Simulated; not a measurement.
OsC in space group P-6m2 (No. 187; Os on 1a, C on 1f) under volume change, the unnamed program at the PBEsol level (PAW), shape and atoms relaxed at each volume.

| V (Å³/atom) | E − E(relaxed) (meV/atom) | P (GPa) |
|---|---|---|
| 9.072 | (withheld) | (withheld) |
| 9.371 | 51.1 | 28.92 |
| 9.670 | (withheld) | (withheld) |
| 9.969 | 0.0 | 0.00 |
| 10.268 | 10.8 | -11.31 |
| 10.568 | 41.1 | -20.86 |
| 10.867 | 87.8 | -28.92 |

### Question
Complete the blanks.

### Answer

- 9.670, E − E(relaxed) (meV/atom): 12.1
- 9.670, P (GPa): 13.32
- 9.072, E − E(relaxed) (meV/atom): 121.7
- 9.072, P (GPa): 47.21

### Question
What does a third-order Birch–Murnaghan fit give for V₀, B₀ and B′?

### Answer
V₀ = 9.97 Å³/atom, B₀ = 407 GPa, B′ = 4.4.

The cell is a constructed one: a structure type filled with these elements; neither database checked (COD, Materials Project) lists it. Its standing as an ambient phase is unchecked. The PBEsol relaxation kept the symmetry of its start; its stability against distortions is not shown here. The run is not spin-polarised. Spin–orbit coupling is left out wherever it is not named.

Potentials: the earlier of the program's two PAW sets. The files were generated under PBE; for other functionals the program regenerates the frozen cores, and for LDA and PBEsol the local potential too.
